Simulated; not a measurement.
```yaml
crystal:
  lattice:
    - [4.4837976214, 0.0, 0.0]
    - [-2.2418988106, 3.8830826455, 0.0]
    - [0.0, 0.0, 5.905276407]
  atoms:
    - { symbol: Ra, position: [0.0, 0.0, 0.0] }
    - { symbol: Si, position: [0.3333333333, 0.6666666667, 0.432] }
    - { symbol: Si, position: [0.6666666667, 0.3333333333, 0.568] }
basis:
  ecutwfc: 600
  ecutrho_ratio: 5
kpoints:
  mp_grid: { grid: [6, 6, 4] }
hamiltonian:
  xc: pbe
scf:
  occupations: { method: gaussian, width: 0.05 }
output:
  forces: true
  stress: true
  eigenvalues: true
```

What does this input ask for?

It asks for a single-point calculation of RaSi2 with PBE (scalar-relativistic), a cutoff of 600 eV (density cutoff 5 times that), a Γ-centred 6×6×4 mesh and Gaussian smearing of 0.05 eV, without spin polarisation. Forces, stress and eigenvalues are wanted.

How large is the problem?

28 valence electrons, 3437 plane waves at Γ, 12 symmetry operations and 24 irreducible k-points; it took 7 SCF iterations in all.

Launched as:
```sh
dft run input.yaml --threads 2 --pin off --max-ram 3072MiB --backend cpu --events-out ev --progress --plain --runs-dir out
```

About how long does the run take on 2 threads of Arm Neoverse V1, with other jobs on the host, and how much memory does it need?

About 2.4 s, with a peak of 0.58 GiB.

This is a trial structure made by placing the elements on a prototype's sites, so it needn't be the stable form.
